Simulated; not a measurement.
Mo₂N (anti-anatase, I4_1/amd) at seven volumes, PBEsol (plane waves, PAW), shape and atoms relaxed at each. One row is withheld.

```json
[
 {"V (Å³/atom)": "10.706", "P (GPa)": "36.97"},
 {"V (Å³/atom)": "11.059", "P (GPa)": "22.56"},
 {"V (Å³/atom)": "11.412", "P (GPa)": "10.34"},
 {"V (Å³/atom)": "11.765", "P (GPa)": "0.00"},
 {"V (Å³/atom)": "12.118", "P (GPa)": "-8.69"},
 {"V (Å³/atom)": "12.471", "P (GPa)": "?"},
 {"V (Å³/atom)": "12.824", "P (GPa)": "-21.87"}
]
```

**Question.** Fit the shown pressures and predict the withheld one.

**Answer.** P = (3/2)B₀(x^(7/2) − x^(5/2))[1 + (3/4)(B′ − 4)(x − 1)] with x = (V₀/V)^(2/3). Least squares on the six rows gives V₀ = 11.766 Å³/atom, B₀ = 313 GPa, B′ = 4.78. At V = 12.471, x = 0.9619 and P = -15.85 GPa. The run itself gave -15.88 GPa.

The first step of the workflow began from a Materials Project structure, measured or hypothetical; the Crystallography Open Database files this formula in space group No. 141, but the cells were not matched. Its standing as an ambient phase is unchecked. Symmetry was held in the PBEsol relaxation; of distortions, only those at the zone centre were tested, and some modes there are weakly imaginary. No spin polarisation was allowed.

Potentials: the earlier of the program's two PAW sets. The files were generated under PBE; for other functionals the program regenerates the frozen cores, and for LDA and PBEsol the local potential too.
